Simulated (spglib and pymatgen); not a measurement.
## Ti₂O₃: one structure

```cif
data_O18Ti12
_chemical_formula_sum 'Ti12 O18'
_space_group_name_H-M_alt 'R-3c :H'
_space_group_IT_number 167
_space_group_name_Hall '-R 3 2"c'
_cell_length_a 5.10683
_cell_length_b 5.10683
_cell_length_c 13.77701
_cell_angle_alpha 90.000
_cell_angle_beta 90.000
_cell_angle_gamma 120.000
loop_
_atom_site_label
_atom_site_type_symbol
_atom_site_symmetry_multiplicity
_atom_site_Wyckoff_symbol
_atom_site_fract_x
_atom_site_fract_y
_atom_site_fract_z
_atom_site_occupancy
Ti1 Ti 12 c 0.00000 0.00000 0.15547 1
O1 O 18 e 0.31439 0.31439 0.75000 1
```

### Question
Which lines does a powder of this crystal give with Cu Kα radiation (λ = 1.54184 Å)?

### Answer
Simulated powder pattern, Cu Kα, λ = 1.54184 Å (kinematic, ideal powder, no thermal factors, no anomalous dispersion; the 30 strongest lines at most, above 1 %, up to 2θ = 90°):

| 2θ (°) | I/Imax (%) | hkl |
|---|---|---|
| 23.91 | 71 | (0 1 -1 2) |
| 32.96 | 81 | (1 0 -1 4) |
| 35.15 | 79 | (1 1 -2 0) |
| 39.24 | 5.5 | (0006) |
| 40.42 | 36 | (1 1 -2 3) |
| 42.96 | 7.6 | (2 0 -2 2) |
| 48.95 | 32 | (0 2 -2 4) |
| 53.68 | 100 | (1 1 -2 6) |
| 56.66 | 7.9 | (1 2 -3 2) |
| 61.68 | 26 | (2 1 -3 4) |
| 63.06 | 45 | (3 0 -3 0) |
| 71.76 | 14 | (1 0 -1 10) |
| 71.91 | 3.7 | (1 1 -2 9) |
| 74.29 | 8.3 | (2 2 -4 0) |
| 76.84 | 6.2 | (3 0 -3 6)+(0 3 -3 6) |
| 77.62 | 2.6 | (2 2 -4 3) |
| 79.34 | 4.1 | (3 1 -4 2) |
| 82.49 | 7.6 | (0 2 -2 10) |
| 83.70 | 7.9 | (1 3 -4 4) |
| 84.36 | 3.4 | (0 0 0 12) |
| 87.40 | 20 | (2 2 -4 6) |
| 89.85 | 1.9 | (0 4 -4 2) |

The structure is the DFT-relaxed one (GGA, GGA+U or r2SCAN) of Materials Project entry mp-458. Analysis: spglib and pymatgen, 0.01 Å.
